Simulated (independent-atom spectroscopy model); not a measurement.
## X-ray reflectivity of IrO₂ / GaAs

Calculated: specular X-ray reflectivity by Parratt recursion with Névot-Croce roughness and Henke factors; no beam divergence or background; θ is the grazing angle of incidence, not 2θ. Photon energy 6930.3 eV; layers from the top.

```csv
layer,density (g/cm³),thickness (nm),roughness of its top (nm)
IrO₂,10.64,4.26,0.94
GaAs,5.32,substrate,0.44
```

```csv
θ (°),log₁₀ R
0.1,-0.02
0.15,-0.03
0.2,-0.04
0.25,-0.06
0.3,-0.08
0.35,-0.14
0.4,-0.42
0.45,-0.61
0.5,-0.77
0.55,-0.92
0.6,-1.08
0.65,-1.23
0.7,-1.39
0.75,-1.56
0.8,-1.73
0.85,-1.92
0.9,-2.11
0.95,-2.32
1,-2.55
1.05,-2.81
1.1,-3.10
1.15,-3.44
1.2,-3.88
1.25,-4.52
1.3,-5.99
1.35,-5.05
1.4,-4.50
1.45,-4.26
1.5,-4.13
1.55,-4.06
1.6,-4.04
1.65,-4.05
1.7,-4.08
1.75,-4.13
1.8,-4.20
1.85,-4.28
1.9,-4.37
1.95,-4.48
2,-4.59
2.05,-4.70
```

The reflectivity stays below one half from 0.4° on. Away from its ends the grid shows 1 minimum deeper than 0.02 in log₁₀ R, and log₁₀ R is -4.7 at 2.05°.
